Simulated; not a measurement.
An input:

Input:
```yaml
crystal:
  lattice:
    - [3.5621431415, 0.0, 0.0]
    - [0.0, 4.1015813761, 0.0]
    - [0.0, 0.0, 8.7808708515]
  atoms:
    - { symbol: Hf, position: [0.5, 0.0, 0.098154496] }
    - { symbol: Hf, position: [0.0, 0.5, 0.901845504] }
    - { symbol: Br, position: [0.5, 0.5, 0.6656609963] }
    - { symbol: Br, position: [0.0, 0.0, 0.3343390037] }
    - { symbol: N, position: [0.5, 0.5, 0.0345008127] }
    - { symbol: N, position: [0.0, 0.0, 0.9654991873] }
kpoints:
  mp_grid: { grid: [8, 7, 3] }
  band_path:
    path:
      - [[0.0, 0.0, 0.0], [0.5, 0.0, 0.0], [0.5, 0.5, 0.0], [0.0, 0.5, 0.0], [0.0, 0.0, 0.0], [0.0, 0.0, 0.5], [0.5, 0.0, 0.5], [0.5, 0.5, 0.5], [0.0, 0.5, 0.5], [0.0, 0.0, 0.5]]  # Γ-X-S-Y-Γ-Z-U-R-T-Z
      - [[0.5, 0.0, 0.0], [0.5, 0.0, 0.5]]  # X-U
      - [[0.0, 0.5, 0.0], [0.0, 0.5, 0.5]]  # Y-T
      - [[0.5, 0.5, 0.0], [0.5, 0.5, 0.5]]  # S-R
      - [VBM, CBM]
    npoints: 9
hamiltonian:
  xc: r2scan
  dispersion: d4
  pseudopotentials: { kind: paw }
scf:
  n_extra_bands: 12
  convergence: { dr2_threshold: 0.0000000001 }
  occupations: { method: fixed }
checkpoint: { write: static.run }
output:
  forces: true
  stress: true
  eigenvalues: true
  cutoff_correction: 700 eV
  dos:
    e_range: [-15.0, 12.0]
    de: 0.05
    nscf_kmesh: { grid: [12, 10, 5] }
    projected: { site_lists: { cell: [Br, Hf, N] } }
```

**Question.** How many symmetry operations and irreducible k-points will the run report?

**Answer.** 8 operations, 40 of 168 k-points.

**Question.** With a cutoff of 500 eV, how many plane waves at Γ?

**Answer.** 3263.

It took around 2.4 core-minutes (rough) on shared server cores.

Space group Pmmn. The first step of the workflow began from a Materials Project structure, measured or hypothetical; the Crystallography Open Database files this formula in space group No. 59, but the cells were not matched. Whether it is the stable phase at ambient conditions was not checked. Symmetry was held in the r²SCAN+D4 relaxation; whether a distortion lowers the energy is not shown. No spin polarisation was allowed. Scalar-relativistic: spin–orbit coupling is off unless named, which matters more the heavier the elements.

Potentials: the later of the program's two PAW sets.

The program is a plane-wave DFT code.
